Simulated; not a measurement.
N (P4_2/mnm) was relaxed and computed twice (plane waves, PAW), once with PBEsol and once with r²SCAN+D4.

```json
[
 {"": "cell", "run 1": "a = b = 4.4764 Å, c = 5.7590 Å, α = β = γ = 90.00°", "run 2": "a = b = 4.057 Å, c = 5.238 Å, α = β = γ = 90.00°"},
 {"": "gap (eV)", "run 1": "7.41", "run 2": "7.67"}
]
```

Task: Which run used which functional?

Result: Run 1 is PBEsol, run 2 is r²SCAN+D4.

Not the usual ambient phase: N, P4_2/mnm (N on 4f). Gas or liquid at ambient conditions: N, P4_2/mnm (N on 4f). Weakly bound layers, chains or molecules computed without a dispersion correction, so cells and soft constants are ill determined: N, P4_2/mnm (N on 4f) with PBEsol. All cells were relaxed under the symmetry of their starts (and spin orders); stability against distortions was not tested throughout.

Potentials: the later of the program's two PAW sets.

The program is a plane-wave DFT code.
